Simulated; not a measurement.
A run. Input:

Input:
```yaml
crystal:
  lattice:
    - [6.4344370462, 1.9101774054, 0.0]
    - [-6.4344370462, 1.9101774054, 0.0]
    - [-0.0455759682, 0.0, 3.9577348645]
  atoms:
    - { symbol: Nb, position: [0.8533831157, 0.1466168843, 0.9376690372] }
    - { symbol: Nb, position: [0.1466168843, 0.8533831157, 0.0623309628] }
    - { symbol: O, position: [0.8511391027, 0.1488608973, 0.4867560021] }
    - { symbol: O, position: [0.1488608973, 0.8511391027, 0.5132439979] }
    - { symbol: O, position: [0.0, 0.0, 0.0] }
    - { symbol: O, position: [0.6848480998, 0.3151519002, 0.0037550741] }
    - { symbol: O, position: [0.3151519002, 0.6848480998, 0.9962449259] }
kpoints:
  mp_grid: { grid: [8, 8, 7] }
  band_path:
    path:
      - [[0.0, 0.0, 0.0], [0.2720355499, 0.2720355499, 0.0]]  # Γ-C
      - [[-0.2720355499, 0.7279644501, 0.0], [-0.5, 0.5, 0.0], [0.0, 0.0, 0.0], [-0.5, 0.5, 0.5], [-0.2712105586, 0.7287894414, 0.5]]  # C_2-Y_2-Γ-M_2-D
      - [[0.2712105586, 0.2712105586, 0.5], [0.0, 0.0, 0.5], [0.0, 0.0, 0.0]]  # D_2-A-Γ
      - [[0.0, 0.5, 0.5], [0.0, 0.0, 0.0], [0.0, 0.5, 0.0]]  # L_2-Γ-V_2
      - [VBM, CBM]
    npoints: 12
basis: { xc_grid: 2 }
hamiltonian:
  xc: pbesol
  pseudopotentials: { kind: paw }
scf:
  n_extra_bands: 14
  convergence: { dr2_threshold: 0.0000000001 }
  occupations: { method: fixed }
checkpoint: { write: static.run }
output:
  forces: true
  stress: true
  eigenvalues: true
  cutoff_correction: 700 eV
  dos:
    e_range: [-15.0, 12.0]
    de: 0.05
    nscf_kmesh: { grid: [11, 11, 11] }
    projected: { site_lists: { cell: [Nb, O] } }
```

Output (shortened):

```
Pseudopotential: Nb, paw, valence charge 13
Pseudopotential: O, paw, valence charge 6
Functional definition: PBEsol
Crystal: 7 atoms, lattice volume = 97.288 Å³
Basis set: ecut = 420 eV, 1913 PW (Γ), exchange–correlation on 90×90×54 points (8 copies of the dense FFT grid, shifted against one another)
Bands: 42, of which v1, the nominal top of the filled ones, is band 28 counted from 1 (27 counted from 0)
Symmetry: 4 space group operations
Space group: C2/m (ITA 12), of the structure as read, at distance tolerance 4.6e-5 Å
k-points: 129 of 448
SCF iter   1: F=—  HF=-11801.273869 eV  |F-HF|=—  |Δ(HF+E_count)|=         —  Δρ=1.80e-2  dr2=2.75e-1  ethr=1.77e-3  ⟨swp⟩=5.0  Hψ=19473  notcnv=0  defer=1526
preconditioner: auto → Resta (q_TF=auto, 2.488 Å⁻¹)
SCF iter   2: F=—  HF=-11801.227534 eV  |F-HF|=—  |Δ(HF+E_count)|=   4.63e-2  Δρ=7.67e-3  dr2=5.43e-2  ethr=4.91e-4  ⟨swp⟩=2.2  Hψ=8489  notcnv=0  defer=1521
SCF iter   3: F=—  HF=-11801.217317 eV  |F-HF|=—  |Δ(HF+E_count)|=   1.02e-2  Δρ=1.82e-3  dr2=2.36e-3  ethr=9.69e-5  ⟨swp⟩=2.0  Hψ=6901  notcnv=0  defer=1545
SCF iter   4: F=—  HF=-11801.217522 eV  |F-HF|=—  |Δ(HF+E_count)|=   2.04e-4  Δρ=8.84e-4  dr2=6.41e-4  ethr=4.21e-6  ⟨swp⟩=2.0  Hψ=8090  notcnv=0  defer=1548
SCF iter   5: F=—  HF=-11801.217469 eV  |F-HF|=—  |Δ(HF+E_count)|=   5.22e-5  Δρ=2.43e-4  dr2=4.08e-5  ethr=1.14e-6  ⟨swp⟩=2.0  Hψ=6798  notcnv=0  defer=1299
SCF iter   6: F=—  HF=-11801.217277 eV  |F-HF|=—  |Δ(HF+E_count)|=   1.92e-4  Δρ=7.84e-5  dr2=7.20e-6  ethr=7.29e-8  ⟨swp⟩=2.3  Hψ=7012  notcnv=0  defer=942
SCF iter   7: F=—  HF=-11801.217277 eV  |F-HF|=—  |Δ(HF+E_count)|=   4.97e-8  Δρ=3.87e-5  dr2=1.76e-6  ethr=1.29e-8  ⟨swp⟩=2.0  Hψ=6731  notcnv=0  defer=918
SCF iter   8: F=—  HF=-11801.217278 eV  |F-HF|=—  |Δ(HF+E_count)|=   6.76e-7  Δρ=1.67e-5  dr2=3.15e-7  ethr=3.15e-9  ⟨swp⟩=2.0  Hψ=6785  notcnv=0  defer=918
SCF iter  12: F=-11801.217278 eV  HF=-11801.217278 eV  |F-HF|=2.55e-11  |Δ(HF+E_count)|=  3.89e-10  Δρ=2.69e-7  dr2=5.93e-11  ethr=1.00e-12  ⟨swp⟩=12.6  Hψ=27568  notcnv=0
SCF 1 converged in 12 iterations: F = -11801.217278 eV  dr2 = 5.93e-11
NSCF: frozen V_eff on 68 k-points
NSCF: frozen V_eff on 68 k-points
NSCF: frozen V_eff on 68 k-points
NSCF: frozen V_eff on 68 k-points
NSCF: frozen V_eff on 68 k-points
NSCF: frozen V_eff on 38 k-points
NSCF: frozen V_eff on 14 k-points
NSCF: frozen V_eff on 12 k-points
NSCF: frozen V_eff on 12 k-points
NSCF: frozen V_eff on 12 k-points
NSCF: frozen V_eff on 5 k-points
NSCF: frozen V_eff on 125 k-points
NSCF: frozen V_eff on 366 k-points
SCF converged after 12 iterations
Free energy (F): -11801.217278 eV
Harris-Foulkes:  -11801.217278 eV  (|F-HF|=2.55e-11)
Internal energy: -11801.217278 eV  (E = F + TS)
E sigma→0 (E₀):  -11801.217278 eV
Estimated correction to a cutoff of 700 eV: -0.032578 eV
Fermi energy:    6.314628 eV
--- Per-component energies (eV) ---
  E_band       = -480.593459
  E_kinetic    = 1659.788614
  E_local      = -4715.308855  (includes V_loc(G=0)·N_el)
  E_nonlocal   = 474.359042
  E_hartree    = 1691.096701
  E_xc         = -711.123757
  E_vxc        = -889.364927  (∫ρ·V_xc dr)
  E_paw        = -6794.096569  (= ΣΔE_a)
  E_vpaw       = -392.272855  (= ΣTr[D̂ρ^β])
  E_aug_tail   = 0.012203  (compensation charges beyond the density's cutoff)
  E_ewald      = -3406.498515
  E_core_change = 0.553857  (= ΣΔE_core)
  E_smearing   =  0.000000  (= −TS)
  E_closure    =  0.000000  (closes the sum)
  Σ components = -11801.217278   (vs F -11801.217278, Δ=0.00e0)
  [band-id]    e_kinetic+e_local+e_nonlocal+2·e_hartree+e_vxc+e_vpaw+e_augmentation_tail = -480.593377   (vs E_band -480.593459, Δ=8.22e-5)
--- Forces (eV/Å), atoms counted from 1 ---
  atom   1  Nb     0.00023586     0.00000000     0.00045837
  atom   2  Nb    -0.00023586     0.00000000    -0.00045837
  atom   3  O     -0.00026073     0.00000000    -0.00026960
  atom   4  O      0.00026073     0.00000000     0.00026960
  atom   5  O      0.00000000     0.00000000     0.00000000
  atom   6  O     -0.00027839     0.00000000     0.00000081
  atom   7  O      0.00027839     0.00000000    -0.00000081
  max |Σ_I F_I| component: 0.0 eV/Å
--- Stress (GPa, compression-positive) ---
       -0.007776       0.000000       0.000902
        0.000000       0.000044       0.000000
        0.000902       0.000000       0.009151
  P = ⅓ Tr σ = 0.0005 GPa (0.005 kbar)
--- Band table (eV; the first three rows and the last of 129) ---
  k-point 0: bands = ["-48.2400", "-48.2145", "-24.7040", "-24.4796", "-24.4618", "-24.4381", "-24.3582", "-24.3462", "-11.4182", "-10.8265", "-10.1011", "-10.0123", "-10.0086", "1.6719", "1.7605", "1.9213", "3.4130", "3.4940", "4.0201", "4.2769", "4.4189", …
  k-point 1: bands = ["-48.2396", "-48.2141", "-24.7028", "-24.5066", "-24.4879", "-24.4370", "-24.3573", "-24.3462", "-11.3962", "-10.8198", "-10.0243", "-9.9009", "-9.8105", "1.6623", "1.7517", "1.8830", "2.9129", "3.4917", "3.5974", "4.1578", "4.2722", …
  k-point 2: bands = ["-48.2386", "-48.2132", "-24.7003", "-24.5671", "-24.5458", "-24.4347", "-24.3552", "-24.3455", "-11.3580", "-10.8079", "-10.0117", "-9.4477", "-9.3180", "1.5522", "1.7290", "1.7509", "2.2774", "2.5093", "2.9422", "3.4553", "3.8304", …
  k-point 128: bands = ["-48.2355", "-48.2147", "-24.6222", "-24.6179", "-24.5517", "-24.4639", "-24.4373", "-24.3489", "-11.1860", "-10.8372", "-10.1065", "-9.0085", "-8.8876", "0.7998", "1.3150", "1.4457", "1.5515", "2.4553", "2.7006", "3.3455", "3.7994", …
```

Cost: roughly 2.4 core-minutes on shared cores.

The first step of the workflow began from a Materials Project structure, measured or hypothetical; the Crystallography Open Database copy checked does not list it. COD files the formula under space group No. 3, 15, 139, so this cell is another polymorph or a model. Its standing as an ambient phase is unchecked. The PBEsol relaxation kept the symmetry of its start; whether a distortion lowers the energy is not shown. The run is not spin-polarised. Scalar-relativistic: spin–orbit coupling is off unless named, which matters more the heavier the elements.

Potentials: the later of the program's two PAW sets.

The program is a plane-wave DFT code.
